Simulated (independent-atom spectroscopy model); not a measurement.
X-ray reflectivity of VO₂ / ZnSe / Co / Si

Simulated: specular X-ray reflectivity by Parratt recursion with Névot-Croce roughness and Henke factors; no beam divergence or background; θ is the grazing angle of incidence, not 2θ. Photon energy 8047.8 eV; layers from the top.

| layer | density (g/cm³) | thickness (nm) | roughness of its top (nm) |
| --- | --- | --- | --- |
| VO₂ | 4.03 | 16 | 0.16 |
| ZnSe | 4.83 | 30 | 0.42 |
| Co | 7.57 | 5.18 | 0.95 |
| Si | 2.33 | substrate | 0.49 |

(θ (°), log₁₀ R): (0.070, -0.01), (0.090, -0.02), (0.110, -0.02), (0.130, -0.03), (0.150, -0.03), (0.170, -0.04), (0.190, -0.04), (0.210, -0.05), (0.230, -0.07), (0.250, -0.09), (0.270, -0.13), (0.290, -0.30), (0.310, -0.78), (0.330, -1.08), (0.350, -0.82), (0.370, -0.77), (0.390, -3.04), (0.410, -1.03), (0.430, -1.03), (0.450, -2.03), (0.470, -1.56), (0.490, -1.27), (0.510, -1.72), (0.530, -2.54), (0.550, -1.60), (0.570, -1.58), (0.590, -2.25), (0.610, -2.71), (0.630, -1.89), (0.650, -1.92), (0.670, -2.65), (0.690, -3.10), (0.710, -2.28), (0.730, -2.34), (0.750, -3.17), (0.770, -3.20), (0.790, -2.55), (0.810, -2.64), (0.830, -3.34), (0.850, -3.19)

The reflectivity stays below one half from 0.31° on. Away from its ends the grid shows 8 minima deeper than 0.02 in log₁₀ R, and log₁₀ R is -3.2 at 0.85°.
